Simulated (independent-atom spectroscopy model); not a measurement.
k-ratios are calculated against notional pure-element standards by Monte Carlo with 8000 tracks; absorption is included, secondary fluorescence is not, and H to Be give no line.

Task: At 20 keV and take-off angle 40° a compound of density 11.647 g/cm³ gives the k-ratios Tb Lα 0.200, Pb Mα 0.707. It holds only these elements. What is its simplest formula?

Result: The composition follows by iterating the matrix correction: TbPb₃, with mass fractions Tb 20.4 %, Pb 79.6 %. The matrix corrections, mass fraction over k-ratio, are Tb 1.02, Pb 1.13; the escaping fractions of the generated X-rays are Tb 0.87, Pb 0.62.

Run: 0.82 s of CPU time on 1 thread of Intel(R) Xeon(R) Processor @ 2.60GHz (shared host), peak memory 0.87 GiB. The time includes the standards where they had not yet been cached.
